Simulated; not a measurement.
MgSnN₂:
```
CELL_PARAMETERS angstrom
      5.85950     0.00000     0.00000
      0.00000     6.81517     0.00000
      0.00000     0.00000     5.42678
ATOMIC_POSITIONS crystal
  Mg 0.58296 0.87544 0.99306
  Mg 0.41704 0.12456 0.49306
  Mg 0.91704 0.37544 0.49306
  Mg 0.08296 0.62456 0.99306
  Sn 0.58393 0.37431 0.99572
  Sn 0.41607 0.62569 0.49572
  Sn 0.91607 0.87431 0.49572
  Sn 0.08393 0.12569 0.99572
  N  0.57928 0.37746 0.37567
  N  0.42072 0.62254 0.87567
  N  0.92072 0.87746 0.87567
  N  0.07928 0.12254 0.37567
  N  0.58435 0.87295 0.37656
  N  0.41565 0.12705 0.87656
  N  0.91565 0.37295 0.87656
  N  0.08435 0.62705 0.37656
```

Relaxed with LDA. Special points in fractions of this cell's reciprocal vectors: Γ (0.000, 0.000, 0.000); X (0.500, 0.000, 0.000); S (0.500, 0.500, 0.000); Y (0.000, 0.500, 0.000); Z (0.000, 0.000, 0.500); U (0.500, 0.000, 0.500); R (0.500, 0.500, 0.500); T (0.000, 0.500, 0.500).

Q: List the band energies nearest the valence-band maximum at these points for LDA in a plane-wave PAW code.

A: In eV from the valence-band maximum; about four levels below and three above (degenerate sets whole), none deeper than 8.9 eV; points with the same levels are listed once.

```tsv
k	below	above
Γ	-0.59 -0.12 -0.10 0.00	1.26 3.65 4.41
X	-0.39 -0.39 -0.36 -0.36	3.27 3.27 4.29 4.29
S	-0.70 -0.70 -0.57 -0.57	3.81 3.81 4.44 4.44
Y	-0.55 -0.55 -0.26 -0.26	3.04 3.04 4.85 4.85
Z	-0.43 -0.43 -0.41 -0.41	3.35 3.35 4.03 4.03
U	-0.75 -0.75 -0.75 -0.75	3.78 3.78 3.78 3.78
R	-0.77 -0.77 -0.75 -0.75	4.29 4.29 4.34 4.34
T	-0.79 -0.79 -0.56 -0.56	3.96 3.96 4.83 4.83
```

Space group Pna2_1. Symmetry was held in the LDA relaxation. Spin–orbit coupling is left out wherever it is not named.

Potentials: the later of the program's two PAW sets.
